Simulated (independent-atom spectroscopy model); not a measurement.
Calculated for a thin film: kinematic factor at the mean atomic weight, Rutherford cross section in the laboratory frame with L'Ecuyer screening, area = atoms × cross section. Energy loss, isotope splitting and nuclear resonances are left out, resolution is ideal, and atoms about as light as the ion give no peak. Conditions: 1.5 MeV ⁴He ions, scattering angle 170°.

Question: Which composition gives this spectrum?

| energy (keV) | relative intensity |
| --- | --- |
| 1145 | 30.5 |
| 1205 | 71.4 |
| 1344 | 100.0 |

In this model the signal per atom, relative to the largest, is 0.203 for the peak at 1145, 0.286 for the peak at 1205, 1.00 for the peak at 1344.

A. Nd₄Co₃Ge₈
B. NdCoGe
C. Nd₂Co₃Ge₅
D. NdCo₂Ge₂

Answer: C. Assignments: 1145 Co, 1205 Ge, 1344 Nd. Intensity over signal per atom gives Co 30.5/0.203 ≈ 150, Ge 71.4/0.286 ≈ 250, Nd 100.0/1.00 ≈ 100, in the ratio 3 : 5 : 2.
